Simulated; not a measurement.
# Notes on HfFe$_{2}$

```xyz
6
Lattice="0.0000 3.6343 3.6343 3.6343 0.0000 3.6343 3.6343 3.6343 0.0000" Properties=species:S:1:pos:R:3 pbc="T T T"
Hf    0.0000    0.0000    0.0000
Hf    1.8171    1.8171    1.8171
Fe    4.5428    4.5428    4.5428
Fe    4.5428    2.7257    2.7257
Fe    2.7257    2.7257    4.5428
Fe    2.7257    4.5428    2.7257
```

Level: r2SCAN, spin-orbit coupling; 500 eV; 6×6×6 Γ-centred mesh; fermi-dirac occupations (width 0.0498 eV); the program, fixed geometry.

Magnetic state (reached from a saved solution, and it need not be the lowest): Hf1 along (-0.71, -0.71, 0.00), Hf2 along (-0.71, -0.71, 0.00), Fe3 along (0.71, 0.71, 0.00), Fe4 along (0.71, 0.71, 0.00), Fe5 along (0.71, 0.71, 0.00), Fe6 along (0.71, 0.71, 0.00).

- Formation energy: -0.19 eV an atom against the elements' usual phases (free molecules for gases, crystals otherwise, with no correction for O₂ or N₂), so it is bound against them; other compounds may still compete. Relaxing would lower it.
- Forces: Nearly at rest: the largest force is 0.001 eV/Å.
- Moments: Hf1 0.95, Hf2 0.95, Fe3 2.39, Fe4 2.39, Fe5 2.39, Fe6 2.39 μB of spin moment in Bader basins; net size 7.67 μB a cell.
- Electronic structure: It is a metal, with about 2.6 states/eV a cell as the mean within 0.25 eV of the Fermi level, mostly Fe d (45 %) and Hf d (34 %).
- Charges: Bader charges in e: Hf +1.21, Fe -0.61. In the mean Hf gives up most and Fe takes most.
- Stress: The pressure is -13.1 GPa (compression positive), so with the atoms held at these fractions the cell would first shrink.

Origin: a known structure type with other elements, at an estimated volume, so it need not be a known compound. Caveats: atoms or cell far from equilibrium.

The run behind this (6 atoms in its input) needed 6.8 min of wall time on 2 threads (processor not recorded). The program was a development build.
